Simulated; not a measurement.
The relaxed structure here is a generated cell of P: the first start was made by a random draw of sites in a space group, and the end was not matched to a known phase here, so it may be hypothetical. Known forms of P include space group No. 64.

One stationary structure of P. Calculation: PBE (plane waves to 420 eV, PAW, scalar-relativistic).

```xyz
1
Lattice="2.4522 0.0000 0.0000 0.0000 2.4522 0.0000 0.0000 0.0000 2.4430" Properties=species:S:1:pos:R:3 pbc="T T T"
P      1.2261     1.2261     1.2215
```

Question: Determine the symmetry and give the standard cell with its independent sites.

Answer: Space group Pm-3m (No. 221); a = 2.4491 Å, b = 2.4491 Å, c = 2.4491 Å, α = 90.00°, β = 90.00°, γ = 90.00°

```tsv
atom	site	symmetry	x	y	z
P	1b	m-3m	0.5000	0.5000	0.5000
```

This is the AFLOW prototype A_cP1_221_a (A_h).

Question: Give the shortest distances between elements (the closest pairs, up to four, under 3.6 Å).

Answer: P–P 2.44 Å.

- Volume per atom = 14.69 Å³

No spin polarisation in the result. The relaxed primitive cell holds an odd number of electrons. A magnetic state may lie lower.

The run could not lose the symmetry of its start, so the end can be a saddle point.
